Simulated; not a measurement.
## PaGe3 in the AuCu3-type structure

Method: r²SCAN, scalar-relativistic; collinear spin; PAW, 500 eV, Γ-centred 8×8×8 mesh, 0.05 eV Gaussian smearing; PAW files: the program's generated set soft_2.

```
Pa Ge
1.0
     4.25333    0.00000    0.00000
     0.00000    4.25333    0.00000
     0.00000    0.00000    4.25333
Pa Ge
1 3
Direct
  0.00000 0.00000 0.00000
  0.00000 0.50000 0.50000
  0.50000 0.50000 0.00000
  0.50000 0.00000 0.50000
```

The cell came from substitution into a structure type; whether the compound takes it is for experiment to say.

Magnetic state: non-magnetic, site spin moments none.

The cell above was scaled in volume, its shape and atoms being fixed by the lattice's symmetry. Energies are counted from the cell above.

The cell is relaxed to zero pressure at this level.

| V (Å³/atom) | ΔE (meV/atom) | P from the stress (GPa) |
| --- | --- | --- |
| 18.467 | 11.66 | 5.03 |
| 18.852 | 2.80 | 2.38 |
| 19.237 | 0.00 | 0.00 |
| 19.621 | 2.61 | -2.13 |
| 20.006 | 10.07 | -4.03 |
| 20.583 | 29.23 | -6.51 |

Do the energies and the pressures agree? Compare −ΔE/ΔV between neighbouring points (1 meV/Å³ = 0.1602 GPa) with the mean of their pressures.

| interval (Å³/atom) | −ΔE/ΔV (GPa) | mean P (GPa) |
| --- | --- | --- |
| 18.47 to 18.85 | 3.7 | 3.7 |
| 18.85 to 19.24 | 1.2 | 1.2 |
| 19.24 to 19.62 | -1.1 | -1.1 |
| 19.62 to 20.01 | -3.1 | -3.1 |
| 20.01 to 20.58 | -5.3 | -5.3 |
They differ by 0.05 GPa at most.

What do the two routes give for V0, B0 and B0′?

A third-order Birch–Murnaghan fit of the energies: V0 = 19.24 Å³/atom, B0 = 113 GPa, B0′ = 4.6. A polynomial of P in ln V, with B = −dP/d ln V at P = 0: V0 = 19.24 Å³/atom, B0 = 112 GPa, B0′ = 4.5.

B0·V0 = 112.6 GPa × 19.24 Å³ = 13.52 eV/atom sets the scale: near the minimum ΔE ≈ ½ B0 V0 x², with x = V/V0 − 1, and a pressure of 1.1 GPa squeezes the volume by about 1 %. At the ends of the curve: x = −4.0 % predicts 10.8 meV/atom and the run gives 11.7; x = +7.0 % predicts 33.2 meV/atom and the run gives 29.2. Compression costs more and expansion less than the parabola says, since the crystal stiffens as it shrinks; B0′ measures that.

Spin–orbit coupling, which matters for such heavy elements, is left out. The run wasn't fully tested for a lower electronic state. The starting moments died out; a magnetic state reached from other starts isn't excluded. The run is a metal.

Timing: 6 of the runs behind this (inputs of 4 atoms) took 13 to 22 s of wall time each (median 16 s), on 4 threads (processor not recorded). The program was a development build.
